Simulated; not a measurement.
Input file for the unnamed code:

Unnamed-code input:
```yaml
crystal:
  lattice:
    - [3.3409602621, 0.0, 0.0]
    - [0.0, 3.3409602621, 0.0]
    - [0.0, 0.0, 3.3409602621]
  atoms:
    - { symbol: Mo, position: [0.0, 0.0, 0.0] }
    - { symbol: Zr, position: [0.5, 0.5, 0.5] }
kpoints:
  mp_grid: { grid: [12, 12, 12] }
basis: { xc_grid: 2 }
hamiltonian:
  xc: pbe
  pseudopotentials: { paw: { folder: ./paw }, kind: paw }
scf:
  occupations: { method: gaussian, width: 0.1 }
relax:
  f_tol: 0.01
  max_steps: 60
  cell: { stress_tol: 0.015 }
output: { eigenvalues: true }
```

Output (shortened):

```
Relaxation: its limit of steps is 60 (relax.max_steps)
Pseudopotentials: kind: paw
Pseudopotential: Mo, paw, valence charge 14
Pseudopotential: Zr, paw, valence charge 12
Functional definition: PBE
Crystal: 2 atoms, lattice volume = 37.292 Å³
Basis set: ecut = 420 eV, 739 PW (Γ), exchange–correlation on 48×48×48 points (8 copies of the dense FFT grid, shifted against one another)
Bands: 17, of which v1, the nominal top of the filled ones, is band 13 counted from 1 (12 counted from 0)
Symmetry: 48 space group operations
Space group: Pm-3m (ITA 221), of the structure as read, at distance tolerance 3.3e-5 Å
k-points: 84 of 1728
Initial density: superposition of atomic densities (chi_scale 0.1, normalization cell, long waves kept (reshape's long-wave potential 0.00 eV rms))
Initial wavefunctions: pseudopotential atomic-orbital guess
Eigensolver: davidson
Functional: x = pbe(κ = 0.804, μ = 0.2195149727645171), c = pbe(β = 0.06672455060314922)
SCF iter   1: F=—  HF=-9144.201988 eV  |F-HF|=—  |Δ(HF+E_count)|=         —  Δρ=1.83e-1  dr2=2.65e1  ethr=3.10e-3  ⟨swp⟩=5.0  Hψ=6063  notcnv=0
all-band conjugate gradients solve this SCF's bands
preconditioner: auto → none
SCF iter   2: F=—  HF=-9141.722816 eV  |F-HF|=—  |Δ(HF+E_count)|=    2.48e0  Δρ=1.27e-1  dr2=1.32e1  ethr=3.10e-3  ⟨swp⟩=2.0  Hψ=3296  notcnv=0  defer=13
SCF iter   3: F=—  HF=-9139.830791 eV  |F-HF|=—  |Δ(HF+E_count)|=    1.89e0  Δρ=2.78e-2  dr2=4.63e-1  ethr=3.10e-3  ⟨swp⟩=3.1  Hψ=3941  notcnv=0  defer=12
SCF iter   4: F=—  HF=-9139.781579 eV  |F-HF|=—  |Δ(HF+E_count)|=   4.92e-2  Δρ=7.46e-3  dr2=3.53e-2  ethr=1.78e-3  ⟨swp⟩=2.2  Hψ=2370  notcnv=0  defer=9
SCF iter   5: F=—  HF=-9139.776234 eV  |F-HF|=—  |Δ(HF+E_count)|=   5.34e-3  Δρ=7.07e-4  dr2=3.38e-4  ethr=1.36e-4  ⟨swp⟩=1.9  Hψ=1747  notcnv=0  defer=9
SCF iter   6: F=—  HF=-9139.776179 eV  |F-HF|=—  |Δ(HF+E_count)|=   5.49e-5  Δρ=3.40e-4  dr2=9.14e-5  ethr=1.30e-6  ⟨swp⟩=2.5  Hψ=2167  notcnv=0  defer=9
SCF iter   7: F=—  HF=-9139.776160 eV  |F-HF|=—  |Δ(HF+E_count)|=   1.91e-5  Δρ=2.63e-5  dr2=5.64e-7  ethr=3.52e-7  ⟨swp⟩=1.9  Hψ=1610  notcnv=0  defer=9
SCF iter   8: F=-9139.776160 eV  HF=-9139.776160 eV  |F-HF|=3.58e-9  |Δ(HF+E_count)|=   7.10e-8  Δρ=2.46e-6  dr2=4.31e-9  ethr=3.85e-10  ⟨swp⟩=5.6  Hψ=6649  notcnv=0
SCF 1 converged in 8 iterations: F = -9139.776160 eV  dr2 = 4.31e-9
relax step   1: F+E_penalty+E_count = -9139.77615982 eV  Δ(F+E_penalty+E_count) = +0.000e0 eV  max|allowed force component| = 0.0 eV/Å  Δτ_max = 0.0000 Å  P = +0.015 GPa  Ω = 37.292 Å³  (8 SCF iters, dr2 threshold 1.00e-7 eV, accepted)
Crystal: 2 atoms, lattice volume = 37.292 Å³
Initial density: handed on by an earlier stage of this run
Initial wavefunctions: pseudopotential atomic-orbital guess (no wavefunctions were taken with the density)
iter 1 solved again at ethr=3.96e-8 eV; its pass at ethr=3.10e-3 eV (dr2=1.03e-5 eV) is discarded
SCF iter   1: F=—  HF=-9139.776169 eV  |F-HF|=—  |Δ(HF+E_count)|=         —  Δρ=2.46e-6  dr2=4.28e-9  ethr=3.96e-8  ⟨swp⟩=3.0  Hψ=10372  notcnv=0
preconditioner: auto → none
SCF iter   2: F=—  HF=-9139.776160 eV  |F-HF|=—  |Δ(HF+E_count)|=   9.32e-6  Δρ=9.84e-7  dr2=5.22e-10  ethr=1.65e-11  ⟨swp⟩=2.2  Hψ=2540  notcnv=0
SCF iter   3: F=—  HF=-9139.776160 eV  |F-HF|=—  |Δ(HF+E_count)|=  1.46e-11  Δρ=2.06e-7  dr2=1.09e-11  ethr=2.01e-12  ⟨swp⟩=1.9  Hψ=1610  notcnv=0
iter 4 did not close the SCF: its close was put off for the readings that it lacked (scf_convergence_deferred on its scf_iter line)
SCF iter   4: F=-9139.776160 eV  HF=-9139.776160 eV  |F-HF|=0.00e0  |Δ(HF+E_count)|=  1.82e-12  Δρ=4.14e-8  dr2=2.67e-13  ethr=1.00e-12  ⟨swp⟩=1.0  Hψ=1428  notcnv=0
iter 5 did not close the SCF: its close was put off for the readings that it lacked (scf_convergence_deferred on its scf_iter line)
SCF iter   5: F=-9139.776160 eV  HF=-9139.776160 eV  |F-HF|=0.00e0  |Δ(HF+E_count)|=    0.00e0  Δρ=5.94e-9  dr2=5.08e-15  ethr=1.00e-12  ⟨swp⟩=1.0  Hψ=1428  notcnv=0
iter 6 did not close the SCF: its close was put off for the readings that it lacked (scf_convergence_deferred on its scf_iter line)
SCF iter   6: F=-9139.776160 eV  HF=-9139.776160 eV  |F-HF|=3.64e-12  |Δ(HF+E_count)|=  3.64e-12  Δρ=1.06e-9  dr2=1.96e-16  ethr=1.00e-12  ⟨swp⟩=1.0  Hψ=1428  notcnv=0
iter 7 did not close the SCF: its close was put off for the readings that it lacked (scf_convergence_deferred on its scf_iter line)
SCF iter   7: F=-9139.776160 eV  HF=-9139.776160 eV  |F-HF|=1.82e-12  |Δ(HF+E_count)|=  1.82e-12  Δρ=4.09e-10  dr2=1.60e-17  ethr=1.00e-12  ⟨swp⟩=1.0  Hψ=1428  notcnv=0
SCF iter   8: F=-9139.776160 eV  HF=-9139.776160 eV  |F-HF|=0.00e0  |Δ(HF+E_count)|=  1.82e-12  Δρ=7.51e-11  dr2=8.03e-19  ethr=1.00e-12  ⟨swp⟩=2.0  Hψ=3504  notcnv=0
SCF 2 converged in 8 iterations: F = -9139.776160 eV  dr2 = 8.03e-19
relax step   2: F+E_penalty+E_count = -9139.77615982 eV  Δ(F+E_penalty+E_count) = -3.185e-9 eV  max|allowed force component| = 0.0 eV/Å  Δτ_max = 0.0000 Å  P = +0.015 GPa  Ω = 37.292 Å³  stress off target by 1.46e-2 GPa  SCF on the basis re-selected at this cell (its energy is not comparable with the rows above)  (8 SCF iters)
basis re-selected at this cell: Δ(F+E_penalty+E_count) = -3.185e-9 eV, ΔP =  0.000 GPa vs the last step
the relaxation is at rest under the 48 symmetry operations that the run kept from its start: a minimum is not shown …
SCF converged after 8 iterations
Stability not checked (too_few_readings)
Free energy (F): -9139.776160 eV
Harris-Foulkes:  -9139.776160 eV  (|F-HF|=0.00e0)
Internal energy: -9139.757668 eV  (E = F + TS)
E sigma→0 (E₀):  -9139.766914 eV
Entropy (-TS):   -0.018491 eV (-9.246 meV/atom)
Fermi energy:    16.964090 eV
--- Per-component energies (eV) ---
  E_band       = -152.074933
  E_kinetic    = 740.075271
  E_local      = -1416.524890  (includes V_loc(G=0)·N_el)
  E_nonlocal   = 225.439248
  E_hartree    = 478.391719
  E_xc         = -331.108434
  E_vxc        = -402.785246  (∫ρ·V_xc dr)
  E_paw        = -6176.457231  (= ΣΔE_a)
  E_vpaw       = -255.062779  (= ΣTr[D̂ρ^β])
  E_aug_tail   = 0.000024  (compensation charges beyond the density's cutoff)
  E_ewald      = -2659.573377
  E_smearing   = -0.018491  (= −TS)
  E_closure    = 0.000000  (closes the sum)
  Σ components = -9139.776160   (vs F -9139.776160, Δ=0.00e0)
  [band-id]    e_kinetic+e_local+e_nonlocal+2·e_hartree+e_vxc+e_vpaw+e_augmentation_tail = -152.074933   (vs E_band -152.074933, Δ=-1.31e-8)
--- Forces (eV/Å), atoms counted from 1 ---
  atom   1  Mo     0.00000000     0.00000000     0.00000000
  atom   2  Zr     0.00000000     0.00000000     0.00000000
  max |Σ_I F_I| component: 0.0 eV/Å
--- Stress (GPa, compression-positive) ---
        0.014650       0.000000       0.000000
        0.000000       0.014650       0.000000
        0.000000       0.000000       0.014650
  P = ⅓ Tr σ = 0.0146 GPa (0.146 kbar)
  The stress holds the Pulay correction. Without it, at fixed plane waves, as pw.x and ABINIT print it: P = -0.0024 GPa
  The stress includes an estimate of the error left by incomplete SCF convergence (largest component 0.0000 GPa).
--- Band table (eV; the first three rows and the last of 84) ---
  k-point 0: bands = ["-43.1319", "-30.8547", "-17.1874", "-17.1874", "-17.1874", "-8.7588", "-8.7588", "-8.7588", "11.2441", "13.4738", "13.4738", "17.2174", "17.2174", "17.2174", "20.3067", "20.3067", "22.9085"]
  k-point 1: bands = ["-43.1312", "-30.8532", "-17.1956", "-17.1858", "-17.1858", "-8.7882", "-8.7591", "-8.7591", "11.3851", "13.5462", "13.5907", "17.1992", "17.1992", "17.2696", "20.1038", "20.3742", "22.3572"]
  k-point 2: bands = ["-43.1292", "-30.8491", "-17.2178", "-17.1813", "-17.1813", "-8.8677", "-8.7601", "-8.7601", "11.7923", "13.7615", "13.9139", "17.1588", "17.1588", "17.4216", "19.5553", "20.5554", "21.3635"]
  k-point 83: bands = ["-43.1019", "-30.7684", "-17.2938", "-17.2938", "-17.2938", "-9.1018", "-9.1018", "-9.1018", "15.7973", "15.7973", "15.7973", "16.1908", "16.1908", "16.1908", "19.6267", "19.6267", "22.7196"]
  band table: 17 of 17 bands, residual norms ≤ 1.0e-3 eV
--- Relaxed structure (1 steps of the walk, 1 accepted, 1 SCFs on fresh bases) ---
  F+E_penalty+E_count = -9139.77615982 eV   max|allowed force component| = 0.0 eV/Å   (the final SCF, on the basis selected at the relaxed cell)
to start a new deck from the relaxed geometry:
  cell:  # Å, volume = 37.2919 Å³
    - [3.3409602621, 0.0, 0.0]
    - [0.0, 3.3409602621, 0.0]
    - [0.0, 0.0, 3.3409602621]
  atoms:
    - { symbol: Mo, position: [0.0, 0.0, 0.0] }
    - { symbol: Zr, position: [0.5, 0.5, 0.5] }
```

Cost: about 11 core-seconds (a rough figure) on shared cores.

The start of the workflow was typed in or built on a structure type; neither database checked (COD, Materials Project) lists it. Its standing as an ambient phase is unchecked. The PBE relaxation kept the symmetry of its start; whether a distortion lowers the energy is not shown. The run is not spin-polarised. Scalar-relativistic: spin–orbit coupling is off unless named, which matters more the heavier the elements.

Potentials: the earlier of the program's two PAW sets.

The unnamed code is a plane-wave DFT program.
